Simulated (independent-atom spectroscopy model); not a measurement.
X-ray reflectivity of MgF₂ / InP

Calculated: specular X-ray reflectivity by Parratt recursion with Névot-Croce roughness and Henke factors; no beam divergence or background; θ is the grazing angle of incidence, not 2θ. Photon energy 8047.8 eV; layers from the top.

| layer | density (g/cm³) | thickness (nm) | roughness of its top (nm) |
| --- | --- | --- | --- |
| MgF₂ | 2.72 | 4.27 | 0.27 |
| InP | 4.81 | substrate | 0.29 |

(θ (°), log₁₀ R): (0.100, -0.01), (0.150, -0.02), (0.200, -0.03), (0.250, -0.07), (0.300, -0.35), (0.350, -1.18), (0.400, -1.75), (0.450, -2.27), (0.500, -2.82), (0.550, -3.43), (0.600, -3.85), (0.650, -3.70), (0.700, -3.48), (0.750, -3.35), (0.800, -3.29), (0.850, -3.26), (0.900, -3.27), (0.950, -3.30), (1.000, -3.35), (1.050, -3.42), (1.100, -3.51), (1.150, -3.61), (1.200, -3.73), (1.250, -3.86), (1.300, -4.02), (1.350, -4.20), (1.400, -4.42), (1.450, -4.67), (1.500, -4.98), (1.550, -5.30), (1.600, -5.51), (1.650, -5.43), (1.700, -5.24), (1.750, -5.07), (1.800, -4.95), (1.850, -4.87), (1.900, -4.82), (1.950, -4.80), (2.000, -4.81), (2.050, -4.83)

The reflectivity stays below one half from 0.3° on. Away from its ends the grid shows 2 minima deeper than 0.02 in log₁₀ R, and log₁₀ R is -4.8 at 2.05°.
